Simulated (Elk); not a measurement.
An Elk run on YIn with settings drawn from a wide range, so not all are converged; totals and levels move with the basis, and no second program has checked them. Method: DFT, AM05, all-electron APW+lo, Dirac cores, scalar-relativistic bands (Elk 11.2.3 with local patches). Elk's input is in atomic units.

Command: `OMP_NUM_THREADS=1 elk` The run took about 45 s on 1 thread of a shared machine.

```
tasks
  0
  110
  115
  10

xctype
  30

rgkmax
  6.5

gmaxvr
  16

lmaxapw
  8

lmaxo
  8

lmaxi
  4

nrmtscf
  1

nempty
  12

epspot
  1e-07

epsengy
  0.0001

maxscl
  100

swidth
  0.0005

stype
  3

lradstp
  4

mixtype
  3

hmaxvr
  4

tforce
  .false.

sppath
  './'

avec
  7.19776009426 0.00000000000 0.00000000000
  0.00000000000 7.19776009426 0.00000000000
  0.00000000000 0.00000000000 7.19776009426

atoms
  2
  'Y.in'
  1
  0.500000000000 0.500000000000 0.500000000000   0.000 0.000 0.000
  'In.in'
  1
  0.000000000000 0.000000000000 0.000000000000   0.000 0.000 0.000

ngridk
  9 9 9

wplot
  120 100 1
  -0.55 0.3
```

Muffin-tin radii in the species files: In 2.21, Y 2.21 bohr.

Structure from Materials Project entry mp-22704 (possibly hypothetical), not relaxed further. The listed cell was then made from it by scaling, straining or moving an atom.

No spin–orbit coupling, which matters for the heavy atoms here.

Problem. What does the run give?

Solution. It converged; total energy -9260.3757 Ha, charge error 0.0011 e; sphere charges Y1 36.00, In2 46.44 e; gap none; Y1 core levels 1s 16832.2, 2s 2302.6, 2p1/2 2102.5, 2p3/2 2025.9, 3s 363.0, 3p1/2 289.4, 3p3/2 277.4, 3d3/2 147.6, 3d5/2 145.5 eV below the Fermi level; 15 SCF iterations.
